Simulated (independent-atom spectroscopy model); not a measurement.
Calculated for a thin film: kinematic factor at the mean atomic weight, Rutherford cross section in the laboratory frame with L'Ecuyer screening, area = atoms × cross section. Energy loss, isotope splitting and nuclear resonances are left out, resolution is ideal, and atoms about as light as the ion give no peak. Conditions: 2 MeV ⁴He ions, scattering angle 120°.

Question: Which composition gives this spectrum?

| energy (keV) | relative intensity |
| --- | --- |
| 1812 | 43.6 |
| 1860 | 100.0 |

In this model the signal per atom, relative to the largest, is 0.581 for the peak at 1812, 1.00 for the peak at 1860.

A. Ho₄Sb₃
B. HoSb₂
C. HoSb
D. Ho₂Sb₅

Answer: A. Assignments: 1812 Sb, 1860 Ho. Intensity over signal per atom gives Sb 43.6/0.581 ≈ 75, Ho 100.0/1.00 ≈ 100, in the ratio 3 : 4.
